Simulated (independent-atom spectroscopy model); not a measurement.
## X-ray reflectivity of La₂O₃ / Pd / Al₂O₃

Calculated: specular X-ray reflectivity by Parratt recursion with Névot-Croce roughness and Henke factors; no beam divergence or background; θ is the grazing angle of incidence, not 2θ. Photon energy 8047.8 eV; layers from the top.

```
layer  density (g/cm³)  thickness (nm)  roughness of its top (nm)
La₂O₃             5.69            53.3                       0.83
   Pd            10.62            31.4                       0.78
Al₂O₃             3.95       substrate                       0.82
```

(θ (°), log₁₀ R): (0.060, -0.02), (0.070, -0.03), (0.080, -0.03), (0.090, -0.04), (0.100, -0.04), (0.110, -0.05), (0.120, -0.05), (0.130, -0.06), (0.140, -0.06), (0.150, -0.07), (0.160, -0.08), (0.170, -0.08), (0.180, -0.09), (0.190, -0.10), (0.200, -0.10), (0.210, -0.11), (0.220, -0.12), (0.230, -0.14), (0.240, -0.15), (0.250, -0.16), (0.260, -0.18), (0.270, -0.20), (0.280, -0.23), (0.290, -0.27), (0.300, -0.33), (0.310, -0.40), (0.320, -0.51), (0.330, -0.62), (0.340, -0.76), (0.350, -0.89), (0.360, -0.90), (0.370, -0.98), (0.380, -1.26), (0.390, -1.42), (0.400, -1.16), (0.410, -1.09), (0.420, -1.34), (0.430, -2.07), (0.440, -1.73), (0.450, -1.36)

The reflectivity stays below one half from 0.3° on. Away from its ends the grid shows 2 minima deeper than 0.02 in log₁₀ R, and log₁₀ R is -1.4 at 0.45°.
